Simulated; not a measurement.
WGe$_{2}$P$_{4}$:
```xyz
7
Lattice="3.5170 0.0000 0.0000 -1.7585 3.0458 0.0000 0.0000 0.0000 45.0000" Properties=species:S:1:pos:R:3 pbc="T T F"
P      0.0000     2.0306    17.7430
Ge     1.7585     1.0153    18.8146
P      1.7585     1.0153    21.1174
W      0.0000     0.0000    22.5000
P      1.7585     1.0153    23.8826
Ge     1.7585     1.0153    26.1854
P      0.0000     2.0306    27.2570
```
Free-standing layer in the xy plane with vacuum along z and no interaction between images.

Relaxed with r²SCAN+D4. Special points in fractions of this cell's reciprocal vectors: Γ (0.000, 0.000, 0.000); M (0.500, 0.000, 0.000); K (0.333, 0.333, 0.000).

Q: List the band energies nearest the valence-band maximum at these points for r²SCAN+D4 with spin–orbit coupling (plane waves, PAW).

A: In eV from the valence-band maximum; about four levels below and three above (degenerate sets whole), none deeper than 8.9 eV; points with the same levels are listed once.

```json
[
 {"k": "Γ", "below": "-0.94 -0.94 -0.32 -0.32", "above": "2.61 2.61 2.72 2.72"},
 {"k": "M", "below": "-1.52 -1.52 -1.27 -1.27", "above": "1.22 1.22 1.46 1.46"},
 {"k": "K", "below": "-2.15 -2.13 -0.47 0.00", "above": "0.27 0.28 1.12"}
]
```

Space group P-6m2 (MA2Z4 (prismatic core, outer Z over the empty site)-type). The layer was typed in or built on a layer type; whether it exists free-standing was not checked. Symmetry was held in the r²SCAN+D4 relaxation; whether a distortion lowers the energy is not shown. The run is not spin-polarised.

Potentials: the later of the program's two PAW sets.
